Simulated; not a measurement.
**How the vibrations of TiHg change with volume**

Theory: DFT LDA, scalar-relativistic, plane waves, PAW. Cutoff 420 eV, 14×14×10 k-points (Γ-centred), Fermi-Dirac smearing of 0.15 eV. No spin polarisation. Phonons by linear response, acoustic sum rule imposed.

Relaxed structure:
```yaml
crystal:
  lattice:
    - [2.94242, 0.00000, 0.00000]
    - [0.00000, 2.94242, 0.00000]
    - [0.00000, 0.00000, 4.00340]
  atoms:
    - { symbol: Ti, position: [0.50000, 0.50000, 0.50000] }
    - { symbol: Hg, position: [0.00000, 0.00000, 0.00000] }
```

In a metal, frequencies depend on the k mesh and the smearing, soft modes most. Spin–orbit coupling is left out, which can shift energies with elements as heavy as these.

Cells at 0.98 and 1.02 times the equilibrium volume were relaxed in shape and atoms as far as symmetry leaves them free; γ = −d ln ν / d ln V, modes matched by rank.

**Question.** Give the optical frequencies at Γ (cm⁻¹) at the three volumes and the mode Grüneisen parameters.

**Answer.**
```
0.98 V    V  1.02 V     γ  degeneracy
   161  154     148  2.21           2
   217  207     197  2.33           1
```

**Question.** What pressures hold the two strained cells, and what bulk modulus follows?

**Answer.** 2.86 GPa at 0.98 V and -2.54 GPa at 1.02 V, so B = −dP/d ln V ≈ 135 GPa.

Wall time of the runs, where recorded: LDA fixed-volume relaxation (2 runs, 2 atoms), 29 to 30 s each; LDA cell relaxation (2 atoms), 43 s; LDA phonon run (3 runs), 98 s to 1.8 min each. They ran on one thread of Arm Neoverse V1 or Arm Neoverse V2. Each time covers all that its run computed. The hosts were shared with other jobs. The program was a development build.
